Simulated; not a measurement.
Input:

Input:
```yaml
crystal:
  lattice:
    - [-1.6032, 1.6032, 3.9239]
    - [1.6032, -1.6032, 3.9239]
    - [1.6032, 1.6032, -3.9239]
  atoms:
    - { symbol: Mo, position: [0.0, 0.0, 0.0] }
    - { symbol: Si, position: [0.3353, 0.3353, 0.0] }
    - { symbol: Si, position: [0.6647, 0.6647, 0.0] }
kpoints:
  mp_grid: { grid: [10, 10, 10] }
basis: { xc_grid: 2 }
hamiltonian:
  xc: pbe
  pseudopotentials: { kind: paw }
scf:
  occupations: { method: gaussian, width: 0.05 }
relax:
  f_tol: 0.02
  max_steps: 150
  cell: {}
output: { eigenvalues: true }
```

Output (shortened):

```
Pseudopotential: Mo, paw, valence charge 14
Pseudopotential: Si, paw, valence charge 4
Functional definition: PBE
Crystal: 3 atoms, lattice volume = 40.342 Å³
Basis set: ecut = 420 eV, 793 PW (Γ), exchange–correlation on 64×64×64 points (8 copies of the dense FFT grid, shifted against one another)
Bands: 15, of which v1, the nominal top of the filled ones, is band 11 counted from 1 (10 counted from 0)
Symmetry: 16 space group operations
Space group: I4/mmm (ITA 139), of the structure as read, at distance tolerance 3.4e-5 Å
k-points: 102 of 1000
SCF iter   1: F=—  HF=-6229.123100 eV  |F-HF|=—  |Δ(HF+E_count)|=         —  Δρ=4.07e-3  dr2=5.85e-3  ethr=1.77e-3  ⟨swp⟩=5.4  Hψ=8781  notcnv=0
preconditioner: auto → none
SCF iter   2: F=—  HF=-6229.122063 eV  |F-HF|=—  |Δ(HF+E_count)|=   1.04e-3  Δρ=1.64e-3  dr2=3.75e-4  ethr=2.66e-5  ⟨swp⟩=2.2  Hψ=3195  notcnv=0
SCF iter   3: F=—  HF=-6229.122191 eV  |F-HF|=—  |Δ(HF+E_count)|=   1.29e-4  Δρ=6.02e-4  dr2=4.11e-5  ethr=1.70e-6  ⟨swp⟩=2.0  Hψ=2112  notcnv=0
SCF iter   4: F=—  HF=-6229.122227 eV  |F-HF|=—  |Δ(HF+E_count)|=   3.59e-5  Δρ=9.06e-5  dr2=8.43e-7  ethr=1.87e-7  ⟨swp⟩=2.0  Hψ=2387  notcnv=0
iter 5 did not close the SCF: its close was put off for the readings that it lacked (scf_convergence_deferred on its scf_iter line)
SCF iter   5: F=-6229.122228 eV  HF=-6229.122228 eV  |F-HF|=1.43e-9  |Δ(HF+E_count)|=   9.72e-7  Δρ=6.78e-6  dr2=9.61e-9  ethr=3.83e-9  ⟨swp⟩=2.0  Hψ=2647  notcnv=0
SCF iter   6: F=-6229.122228 eV  HF=-6229.122228 eV  |F-HF|=1.18e-10  |Δ(HF+E_count)|=   2.64e-9  Δρ=1.73e-6  dr2=3.76e-10  ethr=4.37e-11  ⟨swp⟩=2.1  Hψ=5028  notcnv=0
SCF 1 converged in 6 iterations: F = -6229.122228 eV  dr2 = 3.76e-10
relax step   1: F+E_penalty+E_count = -6229.12222820 eV  Δ(F+E_penalty+E_count) = +0.000e0 eV  max|allowed force component| = 2.191e-2 eV/Å  Δτ_max = 0.0000 Å  P = +2.110 GPa  Ω = 40.342 Å³  (6 SCF iters, dr2 threshold 1.00e-7 eV, accepted)
Crystal: 3 atoms, lattice volume = 40.855 Å³
iter 1 solved again at ethr=9.90e-7 eV; its pass at ethr=3.10e-3 eV (dr2=2.18e-4 eV) is discarded
SCF iter   1: F=—  HF=-6229.124557 eV  |F-HF|=—  |Δ(HF+E_count)|=         —  Δρ=6.83e-4  dr2=2.00e-4  ethr=9.90e-7  ⟨swp⟩=2.0  Hψ=9483  notcnv=0
preconditioner: auto → none
SCF iter   2: F=—  HF=-6229.124517 eV  |F-HF|=—  |Δ(HF+E_count)|=   3.99e-5  Δρ=3.12e-4  dr2=2.60e-5  ethr=9.11e-7  ⟨swp⟩=2.4  Hψ=2057  notcnv=0
SCF iter   3: F=—  HF=-6229.124513 eV  |F-HF|=—  |Δ(HF+E_count)|=   4.19e-6  Δρ=6.39e-5  dr2=1.51e-6  ethr=1.18e-7  ⟨swp⟩=2.2  Hψ=2226  notcnv=0
iter 4 did not close the SCF: its close was put off for the readings that it lacked (scf_convergence_deferred on its scf_iter line)
SCF iter   4: F=-6229.124513 eV  HF=-6229.124513 eV  |F-HF|=8.89e-9  |Δ(HF+E_count)|=   2.65e-7  Δρ=1.19e-5  dr2=3.85e-8  ethr=6.86e-9  ⟨swp⟩=2.0  Hψ=2163  notcnv=0
iter 5 did not close the SCF: its close was put off for the readings that it lacked (scf_convergence_deferred on its scf_iter line)
SCF iter   5: F=-6229.124513 eV  HF=-6229.124513 eV  |F-HF|=1.22e-10  |Δ(HF+E_count)|=   3.97e-9  Δρ=3.32e-6  dr2=1.78e-9  ethr=1.75e-10  ⟨swp⟩=2.0  Hψ=2162  notcnv=0
SCF iter   6: F=-6229.124513 eV  HF=-6229.124513 eV  |F-HF|=1.36e-11  |Δ(HF+E_count)|=  4.40e-10  Δρ=4.46e-7  dr2=1.92e-11  ethr=8.08e-12  ⟨swp⟩=1.0  Hψ=4570  notcnv=0
SCF 2 converged in 6 iterations: F = -6229.124513 eV  dr2 = 1.92e-11
relax step   2: F+E_penalty+E_count = -6229.12451266 eV  Δ(F+E_penalty+E_count) = -2.284e-3 eV  max|allowed force component| = 1.317e-2 eV/Å  Δτ_max = 0.0004 Å  P = -0.535 GPa  Ω = 40.855 Å³  energy of the carried Pulay correction = -1.253e-4 eV  (6 SCF …
Crystal: 3 atoms, lattice volume = 40.748 Å³
iter 1 solved again at ethr=4.57e-8 eV; its pass at ethr=3.10e-3 eV (dr2=1.00e-5 eV) is discarded
SCF iter   1: F=—  HF=-6229.124770 eV  |F-HF|=—  |Δ(HF+E_count)|=         —  Δρ=1.73e-4  dr2=1.32e-5  ethr=4.57e-8  ⟨swp⟩=2.1  Hψ=9337  notcnv=0
preconditioner: auto → none
SCF iter   2: F=—  HF=-6229.124769 eV  |F-HF|=—  |Δ(HF+E_count)|=   1.03e-6  Δρ=6.65e-5  dr2=1.07e-6  ethr=4.57e-8  ⟨swp⟩=2.0  Hψ=2186  notcnv=0
iter 3 did not close the SCF: its close was put off for the readings that it lacked (scf_convergence_deferred on its scf_iter line)
SCF iter   3: F=-6229.124769 eV  HF=-6229.124769 eV  |F-HF|=1.90e-8  |Δ(HF+E_count)|=   1.45e-7  Δρ=2.72e-5  dr2=1.38e-7  ethr=4.88e-9  ⟨swp⟩=1.5  Hψ=1854  notcnv=0
iter 4 did not close the SCF: its close was put off for the readings that it lacked (scf_convergence_deferred on its scf_iter line)
SCF iter   4: F=-6229.124769 eV  HF=-6229.124769 eV  |F-HF|=4.45e-10  |Δ(HF+E_count)|=   1.05e-9  Δρ=2.89e-6  dr2=1.30e-9  ethr=6.29e-10  ⟨swp⟩=2.0  Hψ=2526  notcnv=0
iter 5 did not close the SCF: its close was put off for the readings that it lacked (scf_convergence_deferred on its scf_iter line)
SCF iter   5: F=-6229.124769 eV  HF=-6229.124769 eV  |F-HF|=1.27e-11  |Δ(HF+E_count)|=  6.84e-10  Δρ=4.18e-7  dr2=3.55e-11  ethr=5.93e-12  ⟨swp⟩=2.6  Hψ=2682  notcnv=0
SCF iter   6: F=-6229.124769 eV  HF=-6229.124769 eV  |F-HF|=9.09e-13  |Δ(HF+E_count)|=  3.64e-12  Δρ=7.25e-8  dr2=1.41e-12  ethr=1.00e-12  ⟨swp⟩=1.0  Hψ=3468  notcnv=0
SCF 3 converged in 6 iterations: F = -6229.124769 eV  dr2 = 1.41e-12
relax step   3: F+E_penalty+E_count = -6229.12476919 eV  Δ(F+E_penalty+E_count) = -2.565e-4 eV  max|allowed force component| = 3.965e-3 eV/Å  Δτ_max = 0.0003 Å  P = -0.012 GPa  Ω = 40.748 Å³  energy of the carried Pulay correction = -9.926e-5 eV  (6 SCF …
Crystal: 3 atoms, lattice volume = 40.748 Å³
iter 1 solved again at ethr=2.58e-8 eV; its pass at ethr=3.10e-3 eV (dr2=5.67e-6 eV) is discarded
SCF iter   1: F=—  HF=-6229.124862 eV  |F-HF|=—  |Δ(HF+E_count)|=         —  Δρ=1.79e-5  dr2=1.28e-8  ethr=2.58e-8  ⟨swp⟩=3.1  Hψ=13274  notcnv=0
preconditioner: auto → none
SCF iter   2: F=—  HF=-6229.124865 eV  |F-HF|=—  |Δ(HF+E_count)|=   3.42e-6  Δρ=8.71e-6  dr2=2.57e-9  ethr=5.80e-11  ⟨swp⟩=2.1  Hψ=2587  notcnv=0
SCF iter   3: F=—  HF=-6229.124865 eV  |F-HF|=—  |Δ(HF+E_count)|=   2.35e-8  Δρ=1.26e-6  dr2=1.65e-10  ethr=1.17e-11  ⟨swp⟩=2.1  Hψ=2592  notcnv=0
iter 4 did not close the SCF: its close was put off for the readings that it lacked (scf_convergence_deferred on its scf_iter line)
SCF iter   4: F=-6229.124865 eV  HF=-6229.124865 eV  |F-HF|=5.46e-12  |Δ(HF+E_count)|=  4.97e-10  Δρ=2.00e-7  dr2=6.85e-12  ethr=1.00e-12  ⟨swp⟩=2.2  Hψ=2659  notcnv=0
iter 5 did not close the SCF: its close was put off for the readings that it lacked (scf_convergence_deferred on its scf_iter line)
SCF iter   5: F=-6229.124865 eV  HF=-6229.124865 eV  |F-HF|=0.00e0  |Δ(HF+E_count)|=  9.09e-12  Δρ=1.68e-8  dr2=8.94e-14  ethr=1.00e-12  ⟨swp⟩=1.0  Hψ=1530  notcnv=0
iter 6 did not close the SCF: its close was put off for the readings that it lacked (scf_convergence_deferred on its scf_iter line)
SCF iter   6: F=-6229.124865 eV  HF=-6229.124865 eV  |F-HF|=1.82e-12  |Δ(HF+E_count)|=  3.64e-12  Δρ=5.20e-9  dr2=2.40e-14  ethr=1.00e-12  ⟨swp⟩=1.0  Hψ=1530  notcnv=0
iter 7 did not close the SCF: its close was put off for the readings that it lacked (scf_convergence_deferred on its scf_iter line)
SCF iter   7: F=-6229.124865 eV  HF=-6229.124865 eV  |F-HF|=0.00e0  |Δ(HF+E_count)|=  3.64e-12  Δρ=2.17e-9  dr2=2.16e-15  ethr=1.00e-12  ⟨swp⟩=1.0  Hψ=1530  notcnv=0
SCF iter   8: F=-6229.124865 eV  HF=-6229.124865 eV  |F-HF|=3.64e-12  |Δ(HF+E_count)|=  1.82e-12  Δρ=2.05e-10  dr2=1.81e-17  ethr=1.00e-12  ⟨swp⟩=2.0  Hψ=3924  notcnv=0
SCF 4 converged in 8 iterations: F = -6229.124865 eV  dr2 = 1.81e-17
relax step   4: F+E_penalty+E_count = -6229.12486522 eV  Δ(F+E_penalty+E_count) = -9.603e-5 eV  max|allowed force component| = 3.988e-3 eV/Å  Δτ_max = 0.0000 Å  P = -0.010 GPa  Ω = 40.748 Å³  stress off target by 3.02e-2 GPa  SCF on the basis re-selected at …
basis re-selected at this cell: Δ(F+E_penalty+E_count) = -9.603e-5 eV, ΔP = +0.002 GPa vs the last step
the relaxation is at rest under the 16 symmetry operations that the run kept from its start: a minimum is not shown …
SCF converged after 8 iterations
Stability not checked: this state was not tested for a lower state beside it, because too few of the mixer's solves of this state at the end of the SCF gave a …
Free energy (F): -6229.124865 eV
Harris-Foulkes:  -6229.124865 eV  (|F-HF|=3.64e-12)
Internal energy: -6229.124416 eV  (E = F + TS)
E sigma→0 (E₀):  -6229.124641 eV
Entropy (-TS):   -0.000449 eV (-0.150 meV/atom)
Fermi energy:    15.655641 eV
--- Per-component energies (eV) ---
  E_band       = -51.209873
  E_kinetic    = 530.213096
  E_local      = -1158.458429  (includes V_loc(G=0)·N_el)
  E_nonlocal   = 192.522911
  E_hartree    = 430.840039
  E_xc         = -298.075999
  E_vxc        = -328.295320  (∫ρ·V_xc dr)
  E_paw        = -4226.712813  (= ΣΔE_a)
  E_vpaw       = -148.872249  (= ΣTr[D̂ρ^β])
  E_aug_tail   = 0.000040  (compensation charges beyond the density's cutoff)
  E_ewald      = -1699.453261
  E_smearing   = -0.000449  (= −TS)
  E_closure    =  0.000000  (closes the sum)
  Σ components = -6229.124865   (vs F -6229.124865, Δ=0.00e0)
  [band-id]    e_kinetic+e_local+e_nonlocal+2·e_hartree+e_vxc+e_vpaw+e_augmentation_tail = -51.209873   (vs E_band -51.209873, Δ=-1.35e-7)
--- Forces (eV/Å), atoms counted from 1 ---
  atom   1  Mo     0.00000000     0.00000000     0.00000000
  atom   2  Si     0.00000000     0.00000000     0.00398788
  atom   3  Si     0.00000000     0.00000000    -0.00398788
  max |Σ_I F_I| component: 1.39e-17 eV/Å
--- Stress (GPa, compression-positive) ---
        0.000773       0.000000       0.000000
        0.000000       0.000773       0.000000
        0.000000       0.000000      -0.030197
  P = ⅓ Tr σ = -0.0096 GPa (-0.096 kbar)
--- Band table (eV; the first three rows and the last of 102) ---
  k-point 0: bands = ["-44.9919", "-19.1344", "-19.0622", "-19.0622", "2.4197", "9.4303", "12.3208", "12.7502", "13.1558", "13.1558", "16.0930", "18.8098", "18.9874", "19.1954", "19.1954"]
  k-point 1: bands = ["-44.9886", "-19.1299", "-19.0850", "-19.0818", "2.7239", "9.6933", "11.5277", "12.4597", "12.8316", "14.0281", "15.0504", "18.0984", "18.9921", "19.3283", "19.3636"]
  k-point 2: bands = ["-44.9802", "-19.1413", "-19.1329", "-19.1182", "3.5911", "10.2292", "10.7894", "11.1931", "13.1034", "13.4028", "14.4006", "18.0664", "19.0762", "19.4509", "19.4512"]
  k-point 101: bands = ["-44.9913", "-19.1570", "-19.0638", "-19.0638", "4.2980", "5.6995", "12.2839", "13.5950", "15.1714", "15.1714", "15.2538", "15.2538", "16.2239", "20.4427", "20.7170"]
--- Relaxed structure (3 steps of the walk, 3 accepted, 1 SCFs on fresh bases) ---
  F+E_penalty+E_count = -6229.12486522 eV   max|allowed force component| = 3.988e-3 eV/Å   (the final SCF, on the basis selected at the relaxed cell)
  cell:  # Å, volume = 40.7481 Å³
    - [-1.6088816353125681, 1.6088816353125681, 3.9354931224405627]
    - [1.6088816353125681, -1.6088816353125681, 3.9354931224405627]
    - [1.6088816353125681, 1.6088816353125681, -3.9354931224405627]
  atoms:
    - { symbol: Mo, position: [0.0, 0.0, 0.0] }
    - { symbol: Si, position: [0.335280147827771, 0.335280147827771, 0.0] }
    - { symbol: Si, position: [0.6647198521722288, 0.6647198521722288, 0.0] }
```

Cost: about 15 core-seconds (a rough figure) on shared cores.

Symmetry was held in the PBE relaxation. No spin polarisation was allowed. Spin–orbit coupling is left out wherever it is not named.

Potentials: the later of the program's two PAW sets.

The program is a plane-wave DFT code.
